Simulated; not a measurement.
Relaxed-ion elastic tensor of MgTiNO in space group P4/mmm (No. 123; Ti on 1a, N on 1c, Mg on 1d, O on 1b) in GPa (Voigt order), the unnamed program at the PBEsol level (PAW); density 4.51 g/cm³, 9.41 Å³ per atom.

```json
[
 {"": "1", "1": "456", "2": "128", "3": "116", "4": "0.0", "5": "0.0", "6": "0.0"},
 {"": "2", "1": "128", "2": "456", "3": "116", "4": "0.0", "5": "0.0", "6": "0.0"},
 {"": "3", "1": "116", "2": "116", "3": "346", "4": "0.0", "5": "0.0", "6": "0.0"},
 {"": "4", "1": "0.0", "2": "0.0", "3": "0.0", "4": "161", "5": "0.0", "6": "0.0"},
 {"": "5", "1": "0.0", "2": "0.0", "3": "0.0", "4": "0.0", "5": "161", "6": "0.0"},
 {"": "6", "1": "0.0", "2": "0.0", "3": "0.0", "4": "0.0", "5": "0.0", "6": "182"}
]
```

Problem. Is the crystal mechanically stable?

Solution. Yes: the smallest eigenvalue of C is 161 GPa.

Problem. Work out the Voigt, Reuss and Hill averages.

Solution. K_V = 220, K_R = 216, K_H = 218; G_V = 161, G_R = 158, G_H = 159 GPa.

Problem. Give Young's modulus, Poisson's ratio, Pugh's ratio and the universal anisotropy index.

Solution. E = 9KG/(3K + G) = 385 GPa; ν = 0.21; K/G = 1.36 (brittle by the Pugh limit of 1.75); A_U = 5G_V/G_R + K_V/K_R − 6 = 0.09.

Problem. Estimate the sound speeds and the Debye temperature.

Solution. v_l = √((K + 4G/3)/ρ) = 9770 m/s, v_t = √(G/ρ) = 5950 m/s, mean 6570 m/s; Θ = (h/k)(3n/4πV)^(1/3) v_m = 927 K.

Problem. How much does each axis shrink under pressure?

Solution. Linear compressibilities β_i = Σ_j S_ij (j = 1 to 3): x 1.3, y 1.3, z 2.0 per TPa.

The start of the workflow was typed in or built on a structure type; neither database checked (COD, Materials Project) lists it. Its standing as an ambient phase is unchecked. The PBEsol relaxation kept the symmetry of its start; its stability against distortions is not shown here. The workflow began spin-polarised and lost its moments. As this level gives no gap, shear constants depend on the k-mesh and smearing (Fermi–Dirac, 0.1 eV here). On the denser mesh and wider smearing of the elastic run this cell carries a stress of 0.4 GPa.

Potentials: the earlier of the program's two PAW sets. The files were generated under PBE; for other functionals the program regenerates the frozen cores, and for LDA and PBEsol the local potential too.
